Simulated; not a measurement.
ZrO₂:
```xyz
12
Lattice="5.2569 0.0000 0.0000 0.0000 5.0501 0.0000 0.0000 0.0000 5.0706" Properties=species:S:1:pos:R:3 pbc="T T T"
Zr     0.1644     3.7008     3.7894
Zr     5.0925     1.3492     1.2541
Zr     2.4640     3.7008     1.2541
Zr     2.7928     1.3492     3.7894
O      1.2188     2.3326     2.5357
O      4.0381     2.7175     0.0004
O      1.4096     2.3326     0.0004
O      3.8473     2.7175     2.5357
O      1.9300     4.6968     3.0860
O      3.3269     0.3533     0.5507
O      0.6984     4.6968     0.5507
O      4.5585     0.3533     3.0860
```

Relaxed with PBEsol. Independent-particle spectrum: no excitons, no local fields, no scissors shift; 0.1 eV broadening; ε₁ of the summed bands alone.

Q: Tabulate the dielectric function from the unnamed program at the PBEsol level (PAW).

A: 

| E (eV) | ε₁ xx | ε₂ xx | ε₁ yy | ε₂ yy | ε₁ zz | ε₂ zz |
|---|---|---|---|---|---|---|
| 0.0 | 5.34 | 0.00 | 5.70 | 0.00 | 5.36 | 0.00 |
| 0.4 | 5.35 | 0.00 | 5.71 | 0.00 | 5.37 | 0.00 |
| 0.8 | 5.39 | 0.00 | 5.76 | 0.00 | 5.41 | 0.00 |
| 1.2 | 5.46 | 0.00 | 5.84 | 0.00 | 5.47 | 0.00 |
| 1.6 | 5.55 | 0.00 | 5.95 | 0.00 | 5.57 | 0.00 |
| 2.0 | 5.69 | 0.00 | 6.11 | 0.00 | 5.71 | 0.00 |
| 2.4 | 5.87 | 0.00 | 6.33 | 0.00 | 5.89 | 0.00 |
| 2.8 | 6.12 | 0.00 | 6.62 | 0.00 | 6.13 | 0.00 |
| 3.2 | 6.46 | 0.00 | 7.03 | 0.00 | 6.46 | 0.00 |
| 3.6 | 6.96 | 0.00 | 7.65 | 0.00 | 6.95 | 0.00 |
| 4.0 | 7.82 | 0.01 | 8.84 | 0.01 | 7.77 | 0.00 |
| 4.4 | 9.79 | 0.84 | 10.16 | 1.43 | 9.64 | 0.73 |
| 4.8 | 10.25 | 4.67 | 12.41 | 5.04 | 9.43 | 3.66 |
| 5.2 | 7.90 | 4.27 | 7.74 | 6.07 | 8.50 | 4.03 |
| 5.6 | 8.11 | 5.21 | 9.25 | 6.19 | 9.25 | 5.23 |
| 6.0 | 6.26 | 6.91 | 7.01 | 7.79 | 6.92 | 7.67 |
| 6.4 | 6.49 | 5.88 | 6.44 | 8.20 | 6.46 | 6.61 |
| 6.8 | 4.77 | 6.73 | 4.56 | 8.91 | 6.00 | 8.25 |
| 7.2 | 4.60 | 6.34 | 2.41 | 7.95 | 4.01 | 6.78 |
| 7.6 | 4.75 | 6.44 | 2.18 | 6.71 | 2.98 | 6.79 |
| 8.0 | 5.27 | 7.96 | 3.20 | 7.73 | 3.80 | 7.44 |
| 8.4 | 2.58 | 10.88 | 0.87 | 7.71 | 3.18 | 7.49 |
| 8.8 | 0.34 | 8.27 | 1.37 | 7.37 | 2.46 | 9.38 |
| 9.2 | -0.56 | 7.81 | -0.26 | 7.77 | -0.15 | 9.10 |
| 9.6 | -1.78 | 7.17 | -1.55 | 7.07 | -2.52 | 8.21 |
| 10.0 | -2.76 | 5.68 | -2.62 | 5.32 | -2.79 | 5.62 |
| 10.4 | -2.35 | 4.40 | -2.26 | 4.50 | -3.20 | 5.27 |
| 10.8 | -2.38 | 3.62 | -2.36 | 3.48 | -3.33 | 3.36 |
| 11.2 | -2.15 | 2.81 | -2.35 | 2.93 | -2.71 | 2.52 |
| 11.6 | -1.95 | 2.14 | -1.93 | 2.31 | -2.10 | 1.82 |
| 12.0 | -1.62 | 1.68 | -1.88 | 1.88 | -1.73 | 1.50 |

Q: From ε at 4.9 eV (xx: 8.70 + 5.45i), find n, k, the normal reflectivity and the absorption coefficient.

A: n = 3.08, k = 0.883, R = 29 %, α = 2kE/ħc = 440000 cm⁻¹.

With all bands, ε∞ without local fields is 5.57 (xx), 5.93 (yy), 5.60 (zz). DFPT, with local fields, gives 5.41 (xx), 5.73 (yy), 5.42 (zz).

Space group Pca2_1. Symmetry was held in the PBEsol relaxation. The run is not spin-polarised. Spin–orbit coupling is left out wherever it is not named.

Potentials: the earlier of the program's two PAW sets. The files were generated under PBE; for other functionals the program regenerates the frozen cores, and for LDA and PBEsol the local potential too.
